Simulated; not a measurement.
With the unnamed program at the PBEsol level (PAW), TeMo in the CsCl type structure (Pm-3m) relaxes to a = 3.295 Å. Its formation energy from the elements is 0.25 eV/atom, with no fitted shifts.

Electronic character: metallic (no gap). Gap from PBEsol with spin–orbit coupling: none (metallic).

An equation-of-state fit gives a bulk modulus of 174 GPa. The relaxed-ion elastic constants in GPa are C11 = 341, C12 = 90.4, C44 = 106. The elastic constants imply a Debye temperature near 417 K. The highest mode at Γ lies at 4.42 THz.

The start of the workflow was typed in or built on a structure type; neither database checked (COD, Materials Project) lists it. Its standing as an ambient phase is unchecked. The cell was relaxed with PBEsol under the symmetry of its start; of distortions, only those at the zone centre were tested. No spin polarisation was allowed. Its formation energy is positive at this level, so the cell may be metastable or incomplete. As this level gives no gap, shear constants depend on the k-mesh and smearing (Fermi–Dirac, 0.1 eV here). As this level gives no gap, phonon frequencies hold no LO–TO term and depend on the k-mesh and smearing (Fermi–Dirac, 0.1 eV here). The references are the lowest solids computed at this level, not always the standard phases. Spin–orbit coupling is left out wherever it is not named.

Potentials: the earlier of the program's two PAW sets. The files were generated under PBE; for other functionals the program regenerates the frozen cores, and for LDA and PBEsol the local potential too.
